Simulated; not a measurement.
Is this CrBW stable against decomposition?

These are results of an electronic-structure code, DFT PBE, scalar-relativistic, plane waves, PAW, not measurements. Settings: cutoff 420 eV, Γ-centred meshes spaced at most about 0.3 Å⁻¹, and about 0.25 Å⁻¹ or finer for metals (2π included), Gaussian smearing. No spin polarisation.

The zero of energy is the elements' standard structures at the same level; no fitted shifts are applied.

These are static total energies at zero pressure. These runs have no spin–orbit coupling, which can matter for W. A magnetic state wasn't ruled out in cells without spin, among them CrBW C2/m.

The competitors are the elements and 16 reference phases of this chemical system (from databases or known types, among them B2W, B4W, B5W2, BW, BW2, Cr2B, Cr2B3, Cr3B4), relaxed at the same level; other known phases may be missing.

The candidate was reached from: a relaxed cell, shaken at random and relaxed again.

```yaml
crystal:
  lattice:
    - [3.78424, -2.29551, 0.00000]
    - [3.78424, 2.29551, 0.00000]
    - [-3.76357, 0.00000, 3.84550]
  atoms:
    - { symbol: Cr, position: [0.31890, 0.31890, 0.48770] }
    - { symbol: Cr, position: [0.68110, 0.68110, 0.51230] }
    - { symbol: B, position: [0.29201, 0.70799, 0.00000] }
    - { symbol: B, position: [0.70799, 0.29201, 0.00000] }
    - { symbol: W, position: [0.15531, 0.15531, 0.83365] }
    - { symbol: W, position: [0.84469, 0.84469, 0.16635] }
```

Question: Is it stable, and against what?

Answer: Not stable. Its formation energy is -0.250 eV/atom. The lowest competing mixture at this composition is this:

```
phase         space group             source  share of atoms  ΔE_f (eV/atom)
    W                   -            element          0.3333           0.000
  CrB  I4_1/amd (No. 141)  Materials Project          0.6667          -0.536
```

The mixture lies at -0.357 eV/atom, and the candidate lies 107 meV/atom above it. It is metastable at best. Whether it is a true minimum wasn't tested by phonons. It holds B–B pairs (shortest 1.91 Å).
